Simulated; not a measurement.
Input:

Input:
```yaml
crystal:
  lattice:
    - [-3.0124890949, 3.0124890949, 3.0124890949]
    - [3.0124890949, -3.0124890949, 3.0124890949]
    - [3.0124890949, 3.0124890949, -3.0124890949]
  atoms:
    - { symbol: P, position: [0.0, 0.25, 0.5] }
    - { symbol: P, position: [0.25, 0.5, 0.0] }
    - { symbol: P, position: [0.5, 0.0, 0.25] }
    - { symbol: P, position: [0.25, 0.25, 0.25] }
kpoints:
  mp_grid: { grid: [14, 14, 14] }
hamiltonian:
  xc: pbesol
  pseudopotentials: { paw: { folder: ./paw }, kind: paw }
scf:
  occupations: { method: fermi_dirac, width: 0.1 }
elastic: { mode: relaxed_ion, stencil: two_point, amplitude: 0.005, f_tol: 0.0005 }
```

Output (shortened):

```
Pseudopotential: P, paw, valence charge 5
Functional definition: PBEsol
Crystal: 4 atoms, lattice volume = 109.354 Å³
Basis set: ecut = 420 eV, 2123 PW (Γ), exchange–correlation on 72×72×72 points (8 copies of the dense FFT grid, shifted against one another)
Bands: 14, of which v1, the nominal top of the filled ones, is band 10 counted from 1 (9 counted from 0)
Symmetry: 24 space group operations
Space group: I4132 (ITA 214), of the structure as read, at distance tolerance 4.8e-5 Å
k-points: 104 of 2744 (time reversal used)
SCF 1 converged in 9 iterations: F = -2957.609176 eV  dr2 = 7.11e-16
Crystal: 4 atoms, lattice volume = 108.808 Å³
Symmetry: 8 space group operations
k-points: 244 of 2744 (time reversal used)
SCF 2 converged in 9 iterations: F = -2957.607350 eV  dr2 = 1.50e-14
relax step   1: F+E_penalty+E_count = -2957.60735043 eV  Δ(F+E_penalty+E_count) = +0.000e0 eV  max|allowed force component| = 3.595e-2 eV/Å  Δτ_max = 0.0000 Å  (9 SCF iters, accepted)
Crystal: 4 atoms, lattice volume = 108.808 Å³
SCF 3 converged in 8 iterations: F = -2957.607492 eV  dr2 = 1.49e-15
relax step   2: F+E_penalty+E_count = -2957.60749244 eV  Δ(F+E_penalty+E_count) = -1.420e-4 eV  max|allowed force component| = 2.364e-2 eV/Å  Δτ_max = 0.0008 Å  (8 SCF iters, accepted)
Crystal: 4 atoms, lattice volume = 108.808 Å³
SCF 4 converged in 8 iterations: F = -2957.607600 eV  dr2 = 4.20e-14
relax step   3: F+E_penalty+E_count = -2957.60760017 eV  Δ(F+E_penalty+E_count) = -1.077e-4 eV  max|allowed force component| = 1.478e-4 eV/Å  Δτ_max = 0.0016 Å  (8 SCF iters, accepted)
Crystal: 4 atoms, lattice volume = 108.808 Å³
SCF 5 converged in 7 iterations: F = -2957.607600 eV  dr2 = 4.07e-14
Crystal: 4 atoms, lattice volume = 109.901 Å³
Basis set: ecut = 420 eV, 2131 PW (Γ), exchange–correlation on 72×72×72 points (8 copies of the dense FFT grid, shifted against one another)
SCF 6 converged in 9 iterations: F = -2957.609766 eV  dr2 = 7.27e-15
relax step   1: F+E_penalty+E_count = -2957.60976615 eV  Δ(F+E_penalty+E_count) = +0.000e0 eV  max|allowed force component| = 3.384e-2 eV/Å  Δτ_max = 0.0000 Å  (9 SCF iters, accepted)
Crystal: 4 atoms, lattice volume = 109.901 Å³
SCF 7 converged in 8 iterations: F = -2957.609999 eV  dr2 = 1.26e-14
relax step   2: F+E_penalty+E_count = -2957.60999887 eV  Δ(F+E_penalty+E_count) = -2.327e-4 eV  max|allowed force component| = 1.953e-3 eV/Å  Δτ_max = 0.0023 Å  (8 SCF iters, accepted)
Crystal: 4 atoms, lattice volume = 109.901 Å³
SCF 8 converged in 7 iterations: F = -2957.610000 eV  dr2 = 1.02e-14
relax step   3: F+E_penalty+E_count = -2957.60999966 eV  Δ(F+E_penalty+E_count) = -7.834e-7 eV  max|allowed force component| = 1.155e-5 eV/Å  Δτ_max = 0.0001 Å  (7 SCF iters, accepted)
Crystal: 4 atoms, lattice volume = 109.901 Å³
SCF 9 converged in 8 iterations: F = -2957.610000 eV  dr2 = 5.68e-15
Crystal: 4 atoms, lattice volume = 109.354 Å³
Symmetry: 4 space group operations
k-points: 428 of 2744 (time reversal used)
SCF 10 converged in 10 iterations: F = -2957.608991 eV  dr2 = 5.43e-15
relax step   1: F+E_penalty+E_count = -2957.60899133 eV  Δ(F+E_penalty+E_count) = +0.000e0 eV  max|allowed force component| = 2.712e-2 eV/Å  Δτ_max = 0.0000 Å  (10 SCF iters, accepted)
Crystal: 4 atoms, lattice volume = 109.354 Å³
SCF 11 converged in 8 iterations: F = -2957.609083 eV  dr2 = 1.45e-14
relax step   2: F+E_penalty+E_count = -2957.60908324 eV  Δ(F+E_penalty+E_count) = -9.190e-5 eV  max|allowed force component| = 1.089e-2 eV/Å  Δτ_max = 0.0009 Å  (8 SCF iters, accepted)
Crystal: 4 atoms, lattice volume = 109.354 Å³
SCF 12 converged in 8 iterations: F = -2957.609101 eV  dr2 = 1.79e-14
relax step   3: F+E_penalty+E_count = -2957.60910133 eV  Δ(F+E_penalty+E_count) = -1.809e-5 eV  max|allowed force component| = 1.361e-5 eV/Å  Δτ_max = 0.0006 Å  (8 SCF iters, accepted)
Crystal: 4 atoms, lattice volume = 109.354 Å³
SCF 13 converged in 8 iterations: F = -2957.609101 eV  dr2 = 2.22e-14
Crystal: 4 atoms, lattice volume = 109.354 Å³
SCF 14 converged in 10 iterations: F = -2957.608991 eV  dr2 = 6.76e-15
relax step   1: F+E_penalty+E_count = -2957.60899133 eV  Δ(F+E_penalty+E_count) = +0.000e0 eV  max|allowed force component| = 2.712e-2 eV/Å  Δτ_max = 0.0000 Å  (10 SCF iters, accepted)
Crystal: 4 atoms, lattice volume = 109.354 Å³
SCF 15 converged in 8 iterations: F = -2957.609101 eV  dr2 = 3.41e-14
relax step   2: F+E_penalty+E_count = -2957.60910130 eV  Δ(F+E_penalty+E_count) = -1.100e-4 eV  max|allowed force component| = 3.731e-4 eV/Å  Δτ_max = 0.0015 Å  (8 SCF iters, accepted)
Crystal: 4 atoms, lattice volume = 109.354 Å³
SCF 16 converged in 7 iterations: F = -2957.609101 eV  dr2 = 7.83e-15
SCF converged after 9 iterations
Free energy (F): -2957.609176 eV
Harris-Foulkes:  -2957.609176 eV  (|F-HF|=9.09e-13)
Internal energy: -2957.517576 eV  (E = F + TS)
E sigma→0 (E₀):  -2957.563376 eV
Entropy (-TS):   -0.091600 eV (-22.900 meV/atom)
Fermi energy:    3.297997 eV
--- Per-component energies (eV) ---
  E_band       = -61.601900
  E_kinetic    = 277.121776
  E_local      = -534.327343  (includes V_loc(G=0)·N_el)
  E_nonlocal   = 129.101393
  E_hartree    = 169.882128
  E_xc         = -287.586163
  E_vxc        = -242.727239  (∫ρ·V_xc dr)
  E_paw        = -2172.590331  (= ΣΔE_a)
  E_vpaw       = -30.534741  (= ΣTr[D̂ρ^β])
  E_aug_tail   = -0.000001  (compensation charges beyond the density's cutoff)
  E_ewald      = -539.303419
  E_core_change = 0.184385  (= ΣΔE_core)
  E_smearing   = -0.091600  (= −TS)
  E_closure    = 0.000000  (closes the sum)
  Σ components = -2957.609176   (vs F -2957.609176, Δ=0.00e0)
--- Forces (eV/Å), atoms counted from 1 ---
  atom   1  P      0.00000000     0.00000000     0.00000000
  atom   2  P      0.00000000     0.00000000     0.00000000
  atom   3  P      0.00000000     0.00000000     0.00000000
  atom   4  P      0.00000000     0.00000000     0.00000000
  max |Σ_I F_I| component: 9.71e-17 eV/Å
--- Stress (GPa, compression-positive) ---
        0.351267       0.000000       0.000000
        0.000000       0.351267       0.000000
        0.000000       0.000000       0.351267
  P = ⅓ Tr σ = 0.3513 GPa (3.513 kbar)
--- Band table (eV; the first three rows and the last of 104) ---
  k-point 0: bands = ["-11.5635", "-6.8222", "-6.8222", "-6.8222", "-2.6895", "-2.6895", "0.5055", "0.5055", "0.5055", "5.0165", "5.0826", "5.0826", "5.0826", "6.5033"]
  k-point 1: bands = ["-11.5395", "-7.3239", "-6.8301", "-6.3347", "-2.6916", "-2.6700", "0.4920", "0.5249", "0.5602", "4.6639", "4.6834", "5.4257", "5.5149", "6.5911"]
  k-point 2: bands = ["-11.4684", "-7.8212", "-6.8520", "-5.8834", "-2.6973", "-2.6128", "0.4632", "0.5854", "0.7170", "4.2748", "4.3260", "5.7812", "5.9395", "6.8543"]
  k-point 103: bands = ["-9.5362", "-9.5362", "-9.5362", "-2.6480", "-2.6480", "-2.6480", "1.0653", "2.1721", "2.3997", "2.3997", "2.3997", "5.1648", "5.1648", "5.1648"]
--- Elastic constants: 2 strain directions × 2 members + reference (group order 24) ---
  dense FFT box of the reference and of every strained cell: 36×36×36
  strains applied: 11, 23; error gains: componentwise 1.00 (the most a stress slope's error grows in a printed constant), spectral 1.73 (1 for all six strains …
  C = ∂σ_k/∂η_j (tension-positive GPa; Voigt order 11 22 33 23 13 12):
        44.091     41.880     41.880      0.000      0.000      0.000
        41.880     44.091     41.880      0.000      0.000      0.000
        41.880     41.880     44.091      0.000      0.000      0.000
         0.000      0.000      0.000      8.604      0.000      0.000
         0.000      0.000      0.000      0.000      8.604      0.000
         0.000      0.000      0.000      0.000      0.000      8.604
  reference stress σ⁰ (GPa):     -0.351     -0.351     -0.351      0.000      0.000      0.000
  moduli (Voigt/Reuss/Hill, GPa): K = 42.62/42.62/42.62   G = 5.60/2.32/3.96   E = 11.53   ν = 0.455
  mechanically stable: yes (min eigenvalue of sym C = 2.21 GPa)
  strain η (Voigt 11):  stress-route row diagonal C_11 = 44.09 GPa, energy-path curvature d²(F+E_count+ΔE)/dδ²/Ω₀ = 44.09 GPa
         δ    σ_11 (GPa)             F (eV)   n_scf  n_hpsi   n_pw
    -5.000e-3      -0.5731       -2957.6076002       7   70770   2143   relax 3 steps, max|allowed force component| 1.48e-4 eV/Å
     5.000e-3      -0.1322       -2957.6099997       8   72844   2214   relax 3 steps, max|allowed force component| 1.15e-5 eV/Å
  strain η (Voigt 23):  stress-route row diagonal C_44 = 8.60 GPa, energy-path curvature d²(F+E_count+ΔE)/dδ²/Ω₀ = 8.78 GPa
         δ    σ_23 (GPa)             F (eV)   n_scf  n_hpsi   n_pw
    -5.000e-3      -0.0430       -2957.6091013       8  126032   2198   relax 3 steps, max|allowed force component| 1.36e-5 eV/Å
     5.000e-3       0.0430       -2957.6091013       7  125810   2198   relax 2 steps, max|allowed force component| 3.73e-4 eV/Å
```

Cost: roughly 18 core-minutes on shared cores.

Space group I4_132. The start of the workflow was typed in or built on a structure type; neither database checked (COD, Materials Project) lists it. It is not the phase usual at ambient conditions (space group No. 64). The cell was relaxed with PBEsol under the symmetry of its start. At this level the phase is dynamically unstable (imaginary phonons). The volume moved by 30 % from the start of the relaxation. As this level gives no gap, shear constants depend on the k-mesh and smearing (Fermi–Dirac, 0.1 eV here). On the denser mesh and wider smearing of the elastic run this cell carries a stress of 0.4 GPa.

Potentials: the earlier of the program's two PAW sets. The files were generated under PBE; for other functionals the program regenerates the frozen cores, and for LDA and PBEsol the local potential too.

The program is a plane-wave DFT code.
